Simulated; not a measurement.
Input:

Input:
```yaml
crystal:
  lattice:
    - [4.2272052026, 0.0, 0.0]
    - [0.0, 4.2272052026, 0.0]
    - [0.0, 0.0, 4.2272052026]
  atoms:
    - { symbol: Ba, position: [0.0, 0.0, 0.0] }
    - { symbol: Zr, position: [0.5, 0.5, 0.5] }
    - { symbol: O, position: [0.5, 0.0, 0.5] }
    - { symbol: O, position: [0.0, 0.5, 0.5] }
    - { symbol: O, position: [0.5, 0.5, 0.0] }
kpoints:
  mp_grid: { grid: [7, 7, 7] }
  band_path:
    path:
      - [[0.0, 0.0, 0.0], [0.0, 0.5, 0.0], [0.5, 0.5, 0.0], [0.0, 0.0, 0.0], [0.5, 0.5, 0.5], [0.0, 0.5, 0.0]]  # Γ-X-M-Γ-R-X
      - [[0.5, 0.5, 0.5], [0.5, 0.5, 0.0]]  # R-M
      - [VBM, CBM]
    npoints: 18
basis: { xc_grid: 2 }
hamiltonian:
  xc: pbe
  pseudopotentials: { kind: paw }
scf:
  n_extra_bands: 10
  convergence: { dr2_threshold: 0.0000000001 }
  occupations: { method: fixed }
checkpoint: { write: static.run }
output:
  forces: true
  stress: true
  eigenvalues: true
  cutoff_correction: 700 eV
  dos:
    e_range: [-15.0, 12.0]
    de: 0.05
    nscf_kmesh: { grid: [10, 10, 10] }
    projected: { site_lists: { cell: [Ba, O, Zr] } }
```

Output (shortened):

```
Pseudopotential: Ba, paw, valence charge 10
Pseudopotential: Zr, paw, valence charge 12
Pseudopotential: O, paw, valence charge 6
Functional definition: PBE
Crystal: 5 atoms, lattice volume = 75.537 Å³
Basis set: ecut = 420 eV, 1419 PW (Γ), exchange–correlation on 60×60×60 points (8 copies of the dense FFT grid, shifted against one another)
Bands: 30, of which v1, the nominal top of the filled ones, is band 20 counted from 1 (19 counted from 0)
Symmetry: 48 space group operations
Space group: Pm-3m (ITA 221), of the structure as read, at distance tolerance 4.2e-5 Å
k-points: 20 of 343
SCF iter   1: F=—  HF=-11844.694488 eV  |F-HF|=—  |Δ(HF+E_count)|=         —  Δρ=7.54e-4  dr2=2.58e-4  ethr=1.77e-3  ⟨swp⟩=4.5  Hψ=2486  notcnv=0  defer=127
preconditioner: auto → Resta (q_TF=auto, 2.454 Å⁻¹)
SCF iter   2: F=—  HF=-11844.694640 eV  |F-HF|=—  |Δ(HF+E_count)|=   1.52e-4  Δρ=6.17e-4  dr2=2.06e-4  ethr=6.46e-7  ⟨swp⟩=2.5  Hψ=1260  notcnv=0  defer=156
SCF iter   3: F=—  HF=-11844.694683 eV  |F-HF|=—  |Δ(HF+E_count)|=   4.31e-5  Δρ=2.85e-4  dr2=2.98e-5  ethr=5.16e-7  ⟨swp⟩=2.0  Hψ=823  notcnv=0  defer=147
SCF iter   4: F=—  HF=-11844.694665 eV  |F-HF|=—  |Δ(HF+E_count)|=   1.81e-5  Δρ=1.21e-4  dr2=4.08e-6  ethr=7.46e-8  ⟨swp⟩=2.4  Hψ=925  notcnv=0  defer=113
SCF iter   5: F=—  HF=-11844.694672 eV  |F-HF|=—  |Δ(HF+E_count)|=   7.69e-6  Δρ=3.96e-5  dr2=4.31e-7  ethr=1.02e-8  ⟨swp⟩=2.8  Hψ=941  notcnv=0  defer=100
SCF iter   6: F=—  HF=-11844.694673 eV  |F-HF|=—  |Δ(HF+E_count)|=   8.97e-7  Δρ=7.51e-6  dr2=1.70e-8  ethr=1.08e-9  ⟨swp⟩=2.1  Hψ=811  notcnv=0  defer=101
SCF iter   7: F=—  HF=-11844.694673 eV  |F-HF|=—  |Δ(HF+E_count)|=   2.17e-8  Δρ=5.16e-7  dr2=3.00e-10  ethr=4.24e-11  ⟨swp⟩=2.1  Hψ=865  notcnv=0  defer=101
SCF iter   8: F=-11844.694673 eV  HF=-11844.694673 eV  |F-HF|=7.09e-11  |Δ(HF+E_count)|=  1.07e-10  Δρ=3.03e-7  dr2=9.07e-11  ethr=1.00e-12  ⟨swp⟩=13.4  Hψ=3963  notcnv=0
SCF 1 converged in 8 iterations: F = -11844.694673 eV  dr2 = 9.07e-11
NSCF: frozen V_eff on 20 k-points
NSCF: frozen V_eff on 20 k-points
NSCF: frozen V_eff on 20 k-points
NSCF: frozen V_eff on 20 k-points
NSCF: frozen V_eff on 4 k-points
NSCF: frozen V_eff on 6 k-points
NSCF: frozen V_eff on 6 k-points
NSCF: frozen V_eff on 6 k-points
NSCF: frozen V_eff on 6 k-points
NSCF: frozen V_eff on 3 k-points
NSCF: frozen V_eff on 129 k-points
NSCF: frozen V_eff on 56 k-points
SCF converged after 8 iterations
Free energy (F): -11844.694673 eV
Harris-Foulkes:  -11844.694673 eV  (|F-HF|=7.09e-11)
Internal energy: -11844.694673 eV  (E = F + TS)
E sigma→0 (E₀):  -11844.694673 eV
Estimated correction to a cutoff of 700 eV: -0.018964 eV
Fermi energy:    9.445831 eV
--- Per-component energies (eV) ---
  E_band       = -105.391493
  E_kinetic    = 1030.799967
  E_local      = -1968.988403  (includes V_loc(G=0)·N_el)
  E_nonlocal   = 275.796474
  E_hartree    = 696.143201
  E_xc         = -555.429701
  E_vxc        = -614.594017  (∫ρ·V_xc dr)
  E_paw        = -8652.101634  (= ΣΔE_a)
  E_vpaw       = -220.699675  (= ΣTr[D̂ρ^β])
  E_aug_tail   = 0.007392  (compensation charges beyond the density's cutoff)
  E_ewald      = -2670.921971
  E_smearing   =  0.000000  (= −TS)
  E_closure    =  0.000000  (closes the sum)
  Σ components = -11844.694673   (vs F -11844.694673, Δ=0.00e0)
  [band-id]    e_kinetic+e_local+e_nonlocal+2·e_hartree+e_vxc+e_vpaw+e_augmentation_tail = -105.391859   (vs E_band -105.391493, Δ=-3.65e-4)
--- Forces (eV/Å), atoms counted from 1 ---
  atom   1  Ba     0.00000000     0.00000000     0.00000000
  atom   2  Zr     0.00000000     0.00000000     0.00000000
  atom   3  O      0.00000000     0.00000000     0.00000000
  atom   4  O      0.00000000     0.00000000     0.00000000
  atom   5  O      0.00000000     0.00000000     0.00000000
  max |Σ_I F_I| component: 0.0 eV/Å
--- Stress (GPa, compression-positive) ---
        0.001408       0.000000       0.000000
        0.000000       0.001408       0.000000
        0.000000       0.000000       0.001408
  P = ⅓ Tr σ = 0.0014 GPa (0.014 kbar)
--- Band table (eV; the first three rows and the last of 20) ---
  k-point 0: bands = ["-37.6423", "-15.7731", "-15.7731", "-15.7731", "-15.7606", "-6.7960", "-6.5044", "-6.5044", "-0.9000", "-0.9000", "-0.9000", "8.0328", "8.0328", "8.0328", "8.5382", "8.5382", "8.5382", "9.2745", "9.2745", "9.2745", "12.6788", "12.6788", …
  k-point 1: bands = ["-37.6418", "-15.8802", "-15.7719", "-15.7719", "-15.6855", "-6.7900", "-6.5007", "-6.3866", "-0.8879", "-0.8879", "-0.8670", "7.7154", "7.9750", "7.9750", "8.3610", "8.3610", "8.4059", "8.7835", "9.2051", "9.2051", "12.7368", "13.1132", …
  k-point 2: bands = ["-37.6407", "-16.0031", "-15.7693", "-15.7693", "-15.6317", "-6.8565", "-6.4922", "-6.0226", "-0.8603", "-0.8603", "-0.7934", "6.8151", "7.8247", "7.8247", "8.0358", "8.0358", "8.1343", "8.1403", "9.1012", "9.1012", "12.8789", "14.0727", …
  k-point 19: bands = ["-37.6348", "-15.9693", "-15.9678", "-15.9678", "-15.6492", "-5.7456", "-5.7064", "-5.7064", "-1.3062", "-1.3062", "-1.2450", "5.9786", "5.9786", "6.1570", "6.9019", "7.0328", "7.0328", "9.3833", "9.3833", "9.4458", "15.4233", …
```

Cost: about 13 core-seconds (a rough figure) on shared cores.

The PBE relaxation kept the symmetry of its start. The run is not spin-polarised. Scalar-relativistic: spin–orbit coupling is off unless named, which matters more the heavier the elements.

Potentials: the later of the program's two PAW sets.

The program is a plane-wave DFT code.
